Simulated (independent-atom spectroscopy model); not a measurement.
# Angle-resolved photoemission from 1 nm WSe₂ on Si

Simulated: angle-resolved photoelectron peak ratio of a uniform film on a substrate, with effective attenuation lengths from TPP-2M inelastic mean free paths (nominal band gaps) corrected for elastic scattering by the single-scattering albedo, Dirac-Hartree-Slater cross sections, magic-angle geometry in the dipole approximation. Angles are from the surface normal. Film WSe₂ (8.31 g/cm³) on Si (2.33 g/cm³), photon energy 5414.7 eV, peaks W 3d5/2 (film) and Si 1s (substrate).

Attenuation lengths: 4.52 nm for the film peak in the film, 4.48 nm for the substrate peak in the film and 6.42 nm in the substrate.

The ratio is R = R∞·[1 − exp(−d/(L_f cos θ))]/exp(−d/(L_s cos θ)), with L_f and L_s the first two lengths and R∞ = 0.7666 the ratio of the bulk signals, which holds the third.

```
emission angle (°)  film/substrate ratio
                 0                 0.190
                10                 0.194
                20                 0.204
                30                 0.224
                40                 0.257
                45                 0.283
                50                 0.316
                55                 0.362
```
